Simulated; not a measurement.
VN:
```cif
data_N4V4
_chemical_formula_sum 'V4 N4'
_space_group_name_H-M_alt 'P-43m'
_space_group_IT_number 215
_space_group_name_Hall 'P -4 2 3'
_cell_length_a 4.07228
_cell_length_b 4.07228
_cell_length_c 4.07228
_cell_angle_alpha 90.000
_cell_angle_beta 90.000
_cell_angle_gamma 90.000
loop_
_atom_site_label
_atom_site_type_symbol
_atom_site_symmetry_multiplicity
_atom_site_Wyckoff_symbol
_atom_site_fract_x
_atom_site_fract_y
_atom_site_fract_z
_atom_site_occupancy
V1 V 4 e 0.23198 0.23198 0.23198 1
N1 N 4 e 0.73972 0.73972 0.73972 1
```

This is the PBEsol-relaxed structure.

Q: All from the unnamed program at the PBEsol level (PAW), unless another level is named. Estimate the electronic character.

A: metallic (no gap).

Q: Next, the formation energy from the elements (no fitted shifts)?

A: -1.18 eV/atom.

Q: What about the density of states at the Fermi level?

A: 0.60 states/eV per atom (mean over ±0.08 eV).

The start of the workflow was typed in or built on a structure type; neither database checked (COD, Materials Project) lists it. It is not the phase usual at ambient conditions (space group No. 225). The cell was relaxed with PBEsol under the symmetry of its start; of distortions, only those at the zone centre were tested. The workflow began spin-polarised and lost its moments. The references are the lowest solids computed at this level, not always the standard phases (solids in place of the gases).

Potentials: the earlier of the program's two PAW sets. The files were generated under PBE; for other functionals the program regenerates the frozen cores, and for LDA and PBEsol the local potential too.
